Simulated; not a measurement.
## Ta3TiSi8 and its competing phases

Computed with DFT PBE, scalar-relativistic, plane waves, PAW. All cells share a 420 eV cutoff and Γ-centred k meshes spaced at most about 0.3 Å⁻¹ (about 0.25 or finer for metals, 2π included). No spin polarisation.

Formation energies are uncorrected and refer to the elements' standard structures at the same level.

Temperature and zero-point effects are left out. The k mesh leaves some 4 meV/atom of noise in the energy of each metallic cell. These runs have no spin–orbit coupling, which can matter for Ta.

The competitors are the elements and 12 reference phases of this chemical system (from databases or known types, among them Ta2Si, Ta3Si, Ta5Si3, TaSi2, TaTi, TaTi3, Ti3Si, Ti5Si), relaxed at the same level; other known phases may be missing.

The candidate was reached from: Ti/Ta ordered on a cell of TiSi2.

```xyz
12
Lattice="2.4011 -4.1955 0.0000 2.4011 4.1955 0.0000 0.0000 0.0000 8.6773" Properties=species:S:1:pos:R:3 pbc="T T T"
Ti    0.0000    0.0000    4.3386
Ta    2.4011    0.0000    0.0000
Ta    1.2005    2.0977    2.1647
Ta    1.2005   -2.0977    6.5126
Si    2.4011    2.9091    0.0000
Si    2.4011   -1.2708    4.3386
Si    2.4011   -2.9091    0.0000
Si    2.4011    1.2708    4.3386
Si    1.1835   -0.7902    2.1898
Si    3.6186   -0.7902    6.4875
Si    3.6186    0.7902    2.1898
Si    1.1835    0.7902    6.4875
```

Question: Into what would it decompose?

Answer: Its formation energy is -0.484 eV/atom. The lowest competing mixture at this composition is this:

| phase | space group | source | share of atoms | ΔE_f (eV/atom) |
| --- | --- | --- | --- | --- |
| TaSi2 | P6_422 (No. 181) | COD | 0.7500 | -0.479 |
| TiSi2 | Cmcm (No. 63) | Materials Project | 0.2500 | -0.566 |

The mixture lies at -0.501 eV/atom, and the candidate lies 17 meV/atom above it. The candidate matches no cell in the subsets of the Crystallography Open Database and the Materials Project at hand. That margin is within the range where metastable phases are often made. Whether it is a true minimum wasn't tested by phonons. It holds Si–Si bonds in all directions (shortest 2.52 Å).
